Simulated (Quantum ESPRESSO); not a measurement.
Field gradients of Tl4CdI6 from the PAW reconstruction of the field gradient on a scalar-relativistic PBE ground state (a modified build of Quantum ESPRESSO, JTH datasets), 20 Ha, k-mesh 3×3×3 through Γ:

```yaml
crystal:
  lattice:
    - [9.40474, 0.00000, 0.00000]
    - [0.00000, 9.40474, 0.00000]
    - [0.00000, 0.00000, 9.96461]
  atoms:
    - { symbol: Tl, position: [0.15218, 0.34782, 0.25000] }
    - { symbol: Tl, position: [0.84782, 0.65218, 0.75000] }
    - { symbol: Tl, position: [0.65218, 0.15218, 0.25000] }
    - { symbol: Tl, position: [0.34782, 0.84782, 0.75000] }
    - { symbol: Tl, position: [0.84782, 0.65218, 0.25000] }
    - { symbol: Tl, position: [0.15218, 0.34782, 0.75000] }
    - { symbol: Tl, position: [0.34782, 0.84782, 0.25000] }
    - { symbol: Tl, position: [0.65218, 0.15218, 0.75000] }
    - { symbol: Cd, position: [0.00000, 0.00000, 0.00000] }
    - { symbol: Cd, position: [0.50000, 0.50000, 0.50000] }
    - { symbol: I, position: [0.80710, 0.36367, 0.50000] }
    - { symbol: I, position: [0.19290, 0.63633, 0.50000] }
    - { symbol: I, position: [0.63633, 0.80710, 0.50000] }
    - { symbol: I, position: [0.36367, 0.19290, 0.50000] }
    - { symbol: I, position: [0.30710, 0.13633, 0.00000] }
    - { symbol: I, position: [0.69290, 0.86367, 0.00000] }
    - { symbol: I, position: [0.13633, 0.69290, 0.00000] }
    - { symbol: I, position: [0.86367, 0.30710, 0.00000] }
    - { symbol: I, position: [0.00000, 0.00000, 0.28954] }
    - { symbol: I, position: [0.00000, 0.00000, 0.71046] }
    - { symbol: I, position: [0.50000, 0.50000, 0.21046] }
    - { symbol: I, position: [0.50000, 0.50000, 0.78954] }
```
The geometry is a computed Materials Project entry, not a measured one. It is Tl4CdI6 in P4/mnc; whether this form has been observed was not checked. Stability against distortions was not tested.

Vzz is the sum of three terms, each taken along its main axis: the smooth valence density, the ions (nucleus and frozen core) with the augmentation charges of all other spheres, and the all-electron minus smooth density in the atom's own sphere. The split hangs on the datasets.  Cores are frozen. Tl, Cd, I had no test against all-electron runs. Spin–orbit coupling is left out, a limit on Tl, I. Where η passes 0.9 the sign of Vzz means little.

| site | smooth valence density | ions and other spheres | own sphere | Vzz (a.u.) |
|---|---|---|---|---|
| Cd (atoms 9, 10) | -0.023 | 0.048 | ? | ? |
| I1 (atoms 11, 12, 13, 14, 15, 16, …) | -0.037 | 0.044 | ? | ? |
| I2 (atoms 19, 20, 21, 22) | -0.036 | 0.059 | ? | ? |

**Question.** Complete the blanks.

**Answer.** 
- Cd (atoms 9, 10), own sphere: -0.869
- Cd (atoms 9, 10), Vzz (a.u.): -0.845
- I1 (atoms 11, 12, 13, 14, 15, 16, …), own sphere: 0.657
- I1 (atoms 11, 12, 13, 14, 15, 16, …), Vzz (a.u.): 0.663
- I2 (atoms 19, 20, 21, 22), own sphere: 2.181
- I2 (atoms 19, 20, 21, 22), Vzz (a.u.): 2.204
